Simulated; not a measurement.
BW (rock salt), relaxed with r²SCAN (plane waves, PAW): a = 4.4520 Å, b = 4.4520 Å, c = 4.4520 Å, α = 90.00°, β = 90.00°, γ = 90.00°.

ΔH_f (eV/atom): -0.13
B₀ by P(V) fit (GPa): 317
K_Hill (GPa): 318
G_Hill (GPa): 190
Θ_D (K): 535

Task: The same phase is relaxed and computed with PBEsol in the same code. What are the cell and these values now?

Result: a = 4.4361 Å, b = 4.4361 Å, c = 4.4361 Å, α = 90.00°, β = 90.00°, γ = 90.00°.

* **ΔH_f (eV/atom)**: -0.17
* **B₀ by P(V) fit (GPa)**: 321
* **K_Hill (GPa)**: 321
* **G_Hill (GPa)**: 184
* **Θ_D (K)**: 526

Typed or built starts, not in the databases checked: BW, rock salt. All cells were relaxed under the symmetry of their starts (and spin orders); stability against distortions was not tested throughout. Rows with no word on spin ran without spin polarisation. Scalar-relativistic: spin–orbit coupling is off unless named, which matters more the heavier the elements.

Potentials: the earlier of the program's two PAW sets. The files were generated under PBE; for other functionals the program regenerates the frozen cores, and for LDA and PBEsol the local potential too.

The program is a plane-wave DFT code.

Formation energies count from the lowest solids of the elements computed at the same level, not from gases.
